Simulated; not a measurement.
Bi2Te3 (R-3m), relaxed with PBE (plane waves, PAW): a = b = 4.4482 Å, c = 31.9479 Å, α = β = 90.00°, γ = 120.00°.

```
Property                         Value
-------------------------------  -----
gap (eV)                          0.50
ΔH_f (eV/atom)                   -0.24
electron conductivity mass (mₑ)   0.10
```

**Question.** The same phase is relaxed and computed with r²SCAN+D4 in the same code. What are the cell and these values now?

**Answer.** a = b = 4.4007 Å, c = 31.5982 Å, α = β = 90.00°, γ = 120.00°.

- gap (eV): 0.74
- ΔH_f (eV/atom): -0.27
- electron conductivity mass (mₑ): 0.13

Weakly bound layers, chains or molecules computed without a dispersion correction, so cells and soft constants are ill determined: Bi2Te3, R-3m (Bi on 6c, Te on 3a, Te on 6c) with PBE. All cells were relaxed under the symmetry of their starts (and spin orders); stability against distortions was not tested throughout. Scalar-relativistic: spin–orbit coupling is off unless named, which matters more the heavier the elements.

Potentials: the later of the program's two PAW sets.

The program is a plane-wave DFT code.

Formation energies count from the lowest solids of the elements computed at the same level, not from gases.
